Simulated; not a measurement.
According to PBE (plane waves, PAW), CaO in the CsCl type structure (Pm-3m) relaxes to a = 2.934 Å. Ca has 8 nearest neighbours from 2.54 Å (cubic); O has 8 nearest neighbours from 2.54 Å (cubic). Its formation energy from the elements is -2.44 eV/atom, with no fitted shifts.

The Kohn–Sham gap is 2.78 eV (indirect). The valence maximum lies at M and the conduction minimum at Γ. The hole mass is 0.33, 2.0, 2.0 mₑ (principal values).

The bulk modulus is 107 GPa.

This is a known high-pressure phase of the composition, computed here at zero pressure and temperature. Symmetry was held in the PBE relaxation; its stability against distortions is not shown here. The references are the lowest solids computed at this level, not always the standard phases (solids in place of the gases).

Potentials: the earlier of the program's two PAW sets.
